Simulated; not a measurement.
A trial cell of Ta3Ru, before relaxation:

```
Ta Ru
1.0
     4.48157    0.00000    0.00000
     0.00000    4.48157    0.00000
     0.00000    0.00000    3.16895
Ta Ru
3 1
Cartesian
  0.0000 2.2408 0.0000
  2.2408 2.2408 1.5845
  2.2408 0.0000 0.0000
  0.0000 0.0000 1.5845
```

All numbers below come from DFT PBE, scalar-relativistic, plane waves, PAW. Cutoff 420 eV, Gaussian smearing, Γ-centred meshes. Cell and atoms relax first on a coarse mesh and then on a finer one. In between, the cell is made exact in the group found at 0.06 Å. In metals the finer mesh still leaves noise of several meV/atom or more. The steps can't lower the symmetry of their start. No spin polarisation in the relaxation; trial moments died out in a coarse test.

A guess keeps its type if space group and coordination stay and the shape of the cell changes little (axis ratios within about 15 %, angles within 6°); the volume may change.

Q: Will the relaxed cell still be of the starting type?

A: It keeps its type. The symmetry stays P4/mmm (No. 123). The volume per atom grows by 6.5 %, from 15.9 to 16.9 Å³. The shortest distance goes from 2.74 Å (Ta–Ru and Ta–Ta) to 2.80 Å (Ta–Ru and Ta–Ta). The ratio c/a of the conventional cell changes by a factor of 1.00. Counting neighbours within 15 % of an atom's shortest distance, the start has Ru 8, Ta 8 and the end Ru 8, Ta 8.

The last run used a 10×10×14 mesh (in the run's order of axes) for its 4-atom cell and Gaussian smearing of 0.10 eV. Spin–orbit coupling, which can matter for Ta, is left out. Symmetry constrained the relaxation, so the result can be a saddle point. Another cell of Ta3Ru relaxed alike, in P4/mmm, lies 27 meV/atom lower, so this cell isn't the stable form at this level.

Wall-clock times with 4 atoms in the input, where recorded: PBE single point (2 runs), 2.8 to 12 s each; PBE cell relaxation (3 runs), 19 to 55 s each. They ran on one thread of Intel Xeon at 2.7 GHz. Launch command: `dft run input.yaml --threads 1 --pin off --max-ram 2560MiB --backend cpu --events-out ev --progress --plain --runs-dir out`. The times give a sense of scale, and aren't a controlled comparison. The hosts were shared with other jobs. The program was a development build.
